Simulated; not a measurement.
NbAs$_{4}$Si$_{2}$:
```
CELL_PARAMETERS angstrom
      3.68192     0.00000     0.00000
     -1.84096     3.18864     0.00000
      0.00000     0.00000    46.00000
ATOMIC_POSITIONS crystal
  As 0.33333 0.66667 0.39177
  Si 0.66667 0.33333 0.41537
  As 0.66667 0.33333 0.46639
  Nb 0.00000 0.00000 0.50000
  As 0.66667 0.33333 0.53361
  Si 0.66667 0.33333 0.58463
  As 0.33333 0.66667 0.60823
```
The layer is periodic in x and y and isolated along z.

Relaxed with PBE. Special points in fractions of this cell's reciprocal vectors: Γ (0.000, 0.000, 0.000); M (0.500, 0.000, 0.000); K (0.333, 0.333, 0.000).

### Question
List the band energies nearest the Fermi level at these points for plane-wave PAW PBE.

### Answer
In eV from the Fermi level; about four levels below and three above (degenerate sets whole), none deeper than 8.9 eV; points with the same levels are listed once.

| k | below | above |
|---|---|---|
| Γ | -0.78 -0.78 -0.41 -0.41 | 0.32 2.02 2.07 |
| M | -1.69 -1.04 -0.32 -0.25 | 1.52 1.52 1.84 |
| K | -2.89 -1.62 -1.55 -1.48 | 0.75 1.46 1.48 |

Space group P-6m2 (MA2Z4 (prismatic core, outer Z over the empty site)-type). The layer was typed in or built on a layer type; whether it exists free-standing was not checked. The PBE relaxation kept the symmetry of its start; its stability against distortions is not shown here. The workflow began spin-polarised and lost its moments. The cell computed holds one magnetic atom, so no antiferromagnetic order was within reach. Spin–orbit coupling is left out wherever it is not named.

Potentials: the later of the program's two PAW sets.
